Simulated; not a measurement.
Simulated powder pattern, Mo Kα, λ = 0.71073 Å (kinematic, ideal powder, no thermal factors, no anomalous dispersion; the 30 strongest lines at most, above 1 %, up to 2θ = 45°):

```
2θ (°)  I/Imax (%)
------  ----------
13.66          100
15.79           48
22.40           45
26.33           53
27.53           15
31.89          8.0
34.84           23
35.77           20
39.32           16
41.82           17
```

The pattern belongs to a structure relaxed with DFT-r²SCAN with PAW potentials.

### Question
Which compound is it?
A. SnO2, P4_2/nmc (Sn on 2a, O on 4d)
B. Hg2O, Pn-3m (O on 2a, Hg on 4b)
C. HfO2, fluorite
D. NbSiO, P4/nmm (Nb on 2c, Si on 2a, O on 2c)

### Answer
B, Hg2O, Pn-3m (O on 2a, Hg on 4b)

### Question
Give the lattice parameters.

### Answer
a = 5.174 Å.

The start of the workflow was typed in or built on a structure type; neither database checked (COD, Materials Project) lists it. Its standing as an ambient phase is unchecked. Symmetry was held in the r²SCAN relaxation; its stability against distortions is not shown here. Spin–orbit coupling is left out wherever it is not named.

Potentials: the earlier of the program's two PAW sets. The files were generated under PBE; for other functionals the program regenerates the frozen cores, and for LDA and PBEsol the local potential too.
